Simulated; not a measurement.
Input:

Input:
```yaml
crystal:
  lattice:
    - [2.6788437266, 0.0, 0.0]
    - [-1.3394218633, 2.31994672, 0.0]
    - [0.0, 0.0, 8.6074572039]
  atoms:
    - { symbol: Ru, position: [0.0, 0.0, 0.0] }
    - { symbol: Ru, position: [0.6666666667, 0.3333333333, 0.25] }
    - { symbol: Ru, position: [0.0, 0.0, 0.5] }
    - { symbol: Ru, position: [0.3333333333, 0.6666666667, 0.75] }
kpoints:
  mp_grid: { grid: [13, 13, 4] }
  band_path:
    path:
      - [[0.0, 0.0, 0.0], [0.5, 0.0, 0.0], [0.3333333333, 0.3333333333, 0.0], [0.0, 0.0, 0.0], [0.0, 0.0, 0.5], [0.5, 0.0, 0.5], [0.3333333333, 0.3333333333, 0.5], [0.0, 0.0, 0.5]]  # Γ-M-K-Γ-A-L-H-A
      - [[0.5, 0.0, 0.5], [0.5, 0.0, 0.0]]  # L-M
      - [[0.3333333333, 0.3333333333, 0.5], [0.3333333333, 0.3333333333, 0.0]]  # H-K
    npoints: 8
basis: { xc_grid: 2 }
hamiltonian:
  xc: pbesol
  pseudopotentials: { paw: { folder: ./paw }, kind: paw_fr }
magnetization: { noncollinear: true, spin_orbit: true }
scf:
  n_extra_bands: 12
  convergence: { dr2_threshold: 0.0000000001 }
  occupations: { method: gaussian, width: 0.05 }
output: { eigenvalues: true }
```

Output (shortened):

```
Pseudopotential: Ru, paw, valence charge 16
Functional definition: PBEsol
non-collinear run that drives no moment, with spin-orbit …
Crystal: 4 atoms, lattice volume = 53.493 Å³
Basis set: ecut = 420 eV, 1067 PW (Γ), exchange–correlation on 36×36×120 points (8 copies of the dense FFT grid, shifted against one another)
Bands: 76, of which v1, the nominal top of the filled ones, is band 64 counted from 1 (63 counted from 0)
Symmetry: 24 space group operations + 24 with time reversal
k-points: 63 of 676
Projection manifold: j_resolved (fully-relativistic pseudo-atomic orbitals)
SCF iter   1: F=—  HF=-23274.923255 eV  |F-HF|=—  |Δ(HF+E_count)|=         —  Δρ=1.31e-1  dr2=8.71e0  dr2_m=0.00e0 (ungated)  ethr=3.10e-3  |M|=0.00e0 ∫|m|=0.00e0 μB  |m|>n=0.0e0 m-floor=0.0e0 τ_xc=0.0e0  β_m=0.30  ⟨swp⟩=6.2  Hψ=10247  notcnv=0
preconditioner: auto → Kerker (q_TF=auto, 2.811 Å⁻¹)
spin=Noncollinear: Kerker preconditioning applied to the charge; magnetization (m_x, m_y, m_z) channels mix plain (no charge-response kernel on spin).
SCF iter   2: F=—  HF=-23273.238424 eV  |F-HF|=—  |Δ(HF+E_count)|=    1.68e0  Δρ=8.59e-2  dr2=3.73e0  dr2_m=0.00e0 (ungated)  ethr=3.10e-3  |M|=0.00e0 ∫|m|=0.00e0 μB  |m|>n=0.0e0 m-floor=0.0e0 τ_xc=0.0e0  β_m=0.57  ⟨swp⟩=2.0  Hψ=3902  notcnv=0  defer=310
SCF iter   3: F=—  HF=-23272.000362 eV  |F-HF|=—  |Δ(HF+E_count)|=    1.24e0  Δρ=1.30e-2  dr2=4.62e-2  dr2_m=0.00e0 (ungated)  ethr=3.10e-3  |M|=0.00e0 ∫|m|=0.00e0 μB  |m|>n=0.0e0 m-floor=0.0e0 τ_xc=0.0e0  β_m=0.77  ⟨swp⟩=2.1  Hψ=4198  notcnv=0  defer=310
SCF iter   4: F=—  HF=-23272.019359 eV  |F-HF|=—  |Δ(HF+E_count)|=   1.90e-2  Δρ=1.23e-2  dr2=1.67e-1  dr2_m=0.00e0 (ungated)  ethr=7.22e-5  |M|=0.00e0 ∫|m|=0.00e0 μB  |m|>n=0.0e0 m-floor=0.0e0 τ_xc=0.0e0  β_m=0.77  ⟨swp⟩=2.1  Hψ=4677  notcnv=0  defer=308
SCF iter   5: F=—  HF=-23272.009214 eV  |F-HF|=—  |Δ(HF+E_count)|=   1.01e-2  Δρ=1.66e-3  dr2=1.96e-3  dr2_m=0.00e0 (ungated)  ethr=7.22e-5  |M|=0.00e0 ∫|m|=0.00e0 μB  |m|>n=0.0e0 m-floor=0.0e0 τ_xc=0.0e0  β_m=0.85  ⟨swp⟩=2.2  Hψ=3325  notcnv=0  defer=308
SCF iter   6: F=—  HF=-23272.009007 eV  |F-HF|=—  |Δ(HF+E_count)|=   2.07e-4  Δρ=2.93e-4  dr2=2.84e-5  dr2_m=0.00e0 (ungated)  ethr=3.06e-6  |M|=0.00e0 ∫|m|=0.00e0 μB  |m|>n=0.0e0 m-floor=0.0e0 τ_xc=0.0e0  β_m=0.92  ⟨swp⟩=2.3  Hψ=3200  notcnv=0  defer=308
SCF iter   7: F=—  HF=-23272.009009 eV  |F-HF|=—  |Δ(HF+E_count)|=   1.34e-6  Δρ=6.39e-5  dr2=1.74e-6  dr2_m=0.00e0 (ungated)  ethr=4.43e-8  |M|=0.00e0 ∫|m|=0.00e0 μB  |m|>n=0.0e0 m-floor=0.0e0 τ_xc=0.0e0  β_m=0.96  ⟨swp⟩=2.0  Hψ=3485  notcnv=0  defer=308
SCF iter   8: F=—  HF=-23272.009009 eV  |F-HF|=—  |Δ(HF+E_count)|=   2.66e-7  Δρ=1.64e-5  dr2=1.86e-7  dr2_m=0.00e0 (ungated)  ethr=2.72e-9  |M|=0.00e0 ∫|m|=0.00e0 μB  |m|>n=0.0e0 m-floor=0.0e0 τ_xc=0.0e0  β_m=0.98  ⟨swp⟩=2.1  Hψ=3430  notcnv=0  defer=308
SCF iter  10: F=-23272.009009 eV  HF=-23272.009009 eV  |F-HF|=2.91e-11  |Δ(HF+E_count)|=  4.51e-10  Δρ=4.14e-7  dr2=6.87e-11  dr2_m=0.00e0 (ungated)  ethr=1.00e-12  |M|=0.00e0 ∫|m|=0.00e0 μB  |m|>n=0.0e0 m-floor=0.0e0 τ_xc=0.0e0  ⟨swp⟩=6.2  Hψ=8518  notcnv=0
SCF 1 converged in 10 iterations: F = -23272.009009 eV  dr2 = 6.87e-11
NSCF: frozen V_eff on 75 k-points
SCF converged after 10 iterations
Magnetization: |M| = 0.0000 μB,  M = (+0.0000, +0.0000, +0.0000) μB
Absolute magnetization: 0.0000 μB (∫|m|)
  site 0: m = (+0.0000, +0.0000, +0.0000) μB, |m| = 0.0000 μB  (R = 1.09 Å)
  site 1: m = (+0.0000, +0.0000, +0.0000) μB, |m| = 0.0000 μB  (R = 1.09 Å)
  site 2: m = (+0.0000, +0.0000, +0.0000) μB, |m| = 0.0000 μB  (R = 1.09 Å)
  site 3: m = (+0.0000, +0.0000, +0.0000) μB, |m| = 0.0000 μB  (R = 1.09 Å)
Free energy (F): -23272.009009 eV
Harris-Foulkes:  -23272.009009 eV  (|F-HF|=2.91e-11)
Internal energy: -23272.002441 eV  (E = F + TS)
E sigma→0 (E₀):  -23272.005725 eV
Entropy (-TS):   -0.006568 eV (-1.642 meV/atom)
Fermi energy:    23.620375 eV
--- Per-component energies (eV) ---
  E_band       = -207.816704
  E_kinetic    = 1840.950474
  E_local      = -5017.400392  (includes V_loc(G=0)·N_el)
  E_nonlocal   = 1658.453672
  E_hartree    = 1658.167942
  E_xc         = -676.943278
  E_vxc        = -858.849223  (∫ρ·V_xc dr)
  E_paw        = -13765.641774  (= ΣΔE_a)
  E_vpaw       = -1147.309745  (= ΣTr[D̂ρ^β])
  E_aug_tail   = 0.002284  (compensation charges beyond the density's cutoff)
  E_ewald      = -8970.610455
  E_core_change = 1.019086  (= ΣΔE_core)
  E_smearing   = -0.006568  (= −TS)
  E_closure    = 0.000000  (closes the sum)
  Σ components = -23272.009009   (vs F -23272.009009, Δ=0.00e0)
  [band-id]    e_kinetic+e_local+e_nonlocal+2·e_hartree+e_vxc+e_vpaw+e_augmentation_tail = -207.817046   (vs E_band -207.816704, Δ=-3.42e-4)
--- Band table (eV; the first three rows and the last of 63) ---
  k-point 0: bands = ["-49.4360", "-49.4360", "-49.3462", "-49.3462", "-49.3173", "-49.3173", "-49.2257", "-49.2257", "-21.7084", "-21.7084", "-21.4635", "-21.4635", "-21.4329", "-21.4329", "-21.2141", "-21.2141", "-18.5347", "-18.5347", "-18.1617", …
  k-point 1: bands = ["-49.4283", "-49.4283", "-49.3740", "-49.3740", "-49.2892", "-49.2892", "-49.2337", "-49.2337", "-21.6877", "-21.6877", "-21.5456", "-21.5456", "-21.3546", "-21.3546", "-21.2310", "-21.2310", "-18.5067", "-18.5067", "-18.2998", …
  k-point 2: bands = ["-49.4063", "-49.4063", "-49.4063", "-49.4063", "-49.2563", "-49.2563", "-49.2563", "-49.2563", "-21.6297", "-21.6297", "-21.6297", "-21.6297", "-21.2797", "-21.2797", "-21.2797", "-21.2797", "-18.4256", "-18.4256", "-18.4256", …
  k-point 62: bands = ["-49.2118", "-49.2118", "-49.2118", "-49.2118", "-49.1794", "-49.1794", "-49.1794", "-49.1794", "-21.7587", "-21.7587", "-21.7478", "-21.7478", "-21.7223", "-21.7223", "-21.7126", "-21.7126", "-18.5799", "-18.5799", "-18.5623", …
```

Cost: roughly 2.2 core-minutes on shared cores.

Space group P6_3/mmc (dhcp (α-La type)). The start of the workflow was typed in or built on a structure type. Its sites differ from those of the usual phase in this space group: another stacking or structure type. The PBEsol relaxation kept the symmetry of its start; of distortions, only those at the zone centre were tested. No spin polarisation was allowed.

Potentials: the earlier of the program's two PAW sets. The files were generated under PBE; for other functionals the program regenerates the frozen cores, and for LDA and PBEsol the local potential too.

The program is a plane-wave DFT code.
